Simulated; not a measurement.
In PBE (plane waves, PAW), ZrO2 in the tetragonal phase (P4_2/nmc; Zr on 2a, O on 4d) relaxes to a = 3.621 Å, c = 5.284 Å. Against the elements it lies at -3.37 eV/atom, with no fitted shifts.

It is gapped at this level: 4.04 eV (indirect). The valence maximum lies on the M–Γ line, 53 % of the way from M and the conduction minimum at Γ. Gap from PBE with spin–orbit coupling: 4.04 eV. Electrons at the band edge weigh 0.61, 0.61, 2.3 mₑ (principal values). The hole mass is 0.74, 2.1, 8.3 mₑ (principal values).

An equation-of-state fit gives a bulk modulus of 154 GPa.

This is a known high-temperature phase of the composition, computed here at zero pressure and temperature. The cell was relaxed with PBE under the symmetry of its start; whether a distortion lowers the energy is not shown. The run is not spin-polarised. The references are the lowest solids computed at this level, not always the standard phases (solids in place of the gases). Spin–orbit coupling is left out wherever it is not named.

Potentials: the earlier of the program's two PAW sets.
